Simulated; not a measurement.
Ce (fcc (Cu type), Fm-3m) under volume change, r²SCAN (plane waves, PAW), scaled uniformly.

```csv
V (Å³/atom),E − E(relaxed) (meV/atom),P (GPa)
23.049,32.9,5.10
23.809,13.7,3.07
24.569,3.2,1.40
25.329,0.0,0.00
26.089,2.9,-1.17
26.849,10.9,-2.18
27.609,23.3,-3.04
```

Problem. What does a third-order Birch–Murnaghan fit give for V₀, B₀ and B′?

Solution. V₀ = 25.33 Å³/atom, B₀ = 43.1 GPa, B′ = 4.8.

The r²SCAN relaxation kept the symmetry of its start. The workflow began spin-polarised and lost its moments. All points are thus non-magnetic, as in the collapsed α phase of cerium. The volume lies over 15 % below that of the usual fcc cell, γ-Ce, which has local 4f moments, so the fit doesn't describe γ-Ce. A magnetic state of larger volume may lie lower in this functional; none is compared here. The 4f shell is in the valence. No Hubbard U is applied. Spin–orbit coupling is left out wherever it is not named.

Potentials: the later of the program's two PAW sets.
